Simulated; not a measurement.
TiS2 (CdI2 type)

```
CELL_PARAMETERS angstrom
      6.81995     0.00000     0.00000
     -1.70499     2.95313     0.00000
      0.00000     0.00000     5.74070
ATOMIC_POSITIONS crystal
  Ti 0.00000 0.00000 0.00000
  Ti 0.50000 0.00000 0.00000
  S  0.16667 0.66667 0.24491
  S  0.66667 0.66667 0.24491
  S  0.33333 0.33333 0.75509
  S  0.83333 0.33333 0.75509
```

In each cell atom 3 (S, nearest neighbour Ti at 2.419 Å; its periodic images, 3.4 Å or more away, move with it) moves by s·(1.000, 0.000, 0.000) (along Cartesian x), the rest being held.

The numbers are results of r2SCAN+rVV10 (plane waves to 500 eV, PAW, scalar-relativistic), not measurements. k mesh 13×13×7 (Γ-centred), Fermi-Dirac smearing 0.05 eV. Energies are smeared free energies. TiS2 is run without spin polarisation. TiS2 was relaxed with its symmetry unable to fall. The zero of ΔE is the undisplaced structure.

```
s (Å)   ΔE (meV/cell)
------  -------------
-0.240          195.8
-0.192          124.8
-0.144           70.0
-0.096           31.1
-0.048            7.8
0.000             0.0
0.048             7.8
0.096            31.3
0.144            70.7
0.192        withheld
0.240           199.1
```

**Question.** Fit a polynomial form (powers 2, 3, 4) to the given rows and predict ΔE at s = 0.192.

**Answer.** Least squares on the 10 given rows: ΔE = (3374)·s² + (119.3)·s³ + (936.1)·s⁴, in meV/cell with s in Å; root-mean-square residual 0.02 meV/cell. At 0.192 the fit gives 126.5 meV/cell; the calculation gives 126.5 meV/cell, the same to the digits shown. The quadratic term alone would give 124.4 meV/cell.

(A displaced cell: forces are minus the slopes of the energy, force constants its curvatures, and phonons follow from these.)
